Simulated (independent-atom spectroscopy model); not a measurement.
**La₂Sn₄Ru: ion backscattering**

Material: La₂Sn₄Ru, density 7.408 g/cm³ (from a DFT-relaxed cell). Calculated for a thin film: kinematic factor at the mean atomic weight, Rutherford cross section in the laboratory frame with L'Ecuyer screening, area = atoms × cross section. Energy loss, isotope splitting and nuclear resonances are left out, resolution is ideal, and atoms about as light as the ion give no peak.

Input settings:

```yaml
task: "rbs"
elements: ["La", "Sn", "Ru"]
counts: [2, 4, 1]
density: 7.408   # g/cm^3
ion: "He"
ion_energy: 2.0   # MeV
scattering_angle: 160   # deg
```

Conditions: 2 MeV ⁴He ions, scattering angle 160°.

| energy (keV) | assignment | relative intensity | kinematic factor | cross section (b/sr) |
| --- | --- | --- | --- | --- |
| 1715 | Ru | 19.4 | 0.8575 | 2.64 |
| 1755 | Sn | 100.0 | 0.8773 | 3.40 |
| 1788 | La | 64.9 | 0.8942 | 4.42 |

**Question.** How do the shares of the listed intensity compare with the atomic fractions?

**Answer.** Sn: 54.3 % of the intensity, 57.1 % of the atoms; La: 35.2 % of the intensity, 28.6 % of the atoms; Ru: 10.5 % of the intensity, 14.3 % of the atoms. The Rutherford cross section grows roughly as Z².
